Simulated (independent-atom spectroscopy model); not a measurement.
Calculated core-loss signals from Born partial cross sections, each subshell integrated from its own tabulated edge; fine structure, white lines and giant resonances are missing. Listed are K, p, d and f edges from 35 to 3200 eV; where a pair is split by more than 0.35 of the window only the lower edge is given, and overlap of windows is ignored. Conditions: 100 keV beam, collection semi-angle 50 mrad, window 100 eV.

**Question.** Which composition gives this spectrum?

| edge (eV) | relative intensity |
| --- | --- |
| 188 | 100.0 |
| 346 | 28.0 |
| 532 | 25.6 |

In this model the signal per atom, relative to the largest, is 0.894 for the peak at 188, 1.00 for the peak at 346, 0.131 for the peak at 532.

A. Ca₂B₂O₇
B. CaB₂O₄
C. CaB₄O₇
D. Ca₃B₂O₆

**Answer.** C. Assignments: 188 B K, 346 Ca L2,3, 532 O K. Intensity over signal per atom gives B 100.0/0.894 ≈ 110, Ca 28.0/1.00 ≈ 28, O 25.6/0.131 ≈ 200, in the ratio 4 : 1 : 7.
